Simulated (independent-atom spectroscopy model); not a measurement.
Calculated: specular X-ray reflectivity by Parratt recursion with Névot-Croce roughness and Henke factors; no beam divergence or background; θ is the grazing angle of incidence, not 2θ. Photon energy 10000 eV (λ = 1.2398 Å).

Q: A film of La lies on SiC (density 3.21 g/cm³, roughness 0.66 nm). What thickness, density and surface roughness give this curve?

| θ (°) | log₁₀ R |
| --- | --- |
| 0.08 | -0.04 |
| 0.11 | -0.05 |
| 0.14 | -0.07 |
| 0.17 | -0.10 |
| 0.2 | -0.14 |
| 0.23 | -0.24 |
| 0.26 | -0.60 |
| 0.29 | -1.02 |
| 0.32 | -1.23 |
| 0.35 | -1.69 |
| 0.38 | -1.63 |
| 0.41 | -1.82 |
| 0.44 | -2.22 |
| 0.47 | -2.14 |
| 0.5 | -2.17 |
| 0.53 | -2.52 |
| 0.56 | -2.64 |
| 0.59 | -2.51 |
| 0.62 | -2.66 |
| 0.65 | -2.98 |
| 0.68 | -2.92 |
| 0.71 | -2.85 |
| 0.74 | -3.06 |
| 0.77 | -3.30 |
| 0.8 | -3.18 |
| 0.83 | -3.16 |
| 0.86 | -3.38 |
| 0.89 | -3.54 |
| 0.92 | -3.41 |
| 0.95 | -3.43 |
| 0.98 | -3.64 |
| 1.01 | -3.74 |
| 1.04 | -3.63 |
| 1.07 | -3.67 |
| 1.1 | -3.87 |
| 1.13 | -3.93 |
| 1.16 | -3.83 |
| 1.19 | -3.88 |
| 1.22 | -4.06 |
| 1.25 | -4.09 |
| 1.28 | -4.02 |
| 1.31 | -4.08 |
| 1.34 | -4.23 |
| 1.37 | -4.25 |
| 1.4 | -4.20 |
| 1.43 | -4.25 |
| 1.46 | -4.38 |
| 1.49 | -4.40 |
| 1.52 | -4.36 |
| 1.55 | -4.41 |
| 1.58 | -4.52 |
| 1.61 | -4.53 |
| 1.64 | -4.51 |
| 1.67 | -4.56 |
| 1.7 | -4.65 |
| 1.73 | -4.66 |
| 1.76 | -4.65 |
| 1.79 | -4.70 |
| 1.82 | -4.77 |
| 1.85 | -4.79 |

A: The curve was made with thickness 29.5 nm, density 5.46 g/cm³ and roughness 0.14 nm. In a fit the fringe spacing fixes the thickness, the fringe contrast, and the critical angle where the film's is the higher one, the density, and the decay at high angle the roughness. Three successive clear minima on this grid, from 1.37° to 1.61°, give λ/(2Δsin θ) ≈ 30 nm without a refraction correction.
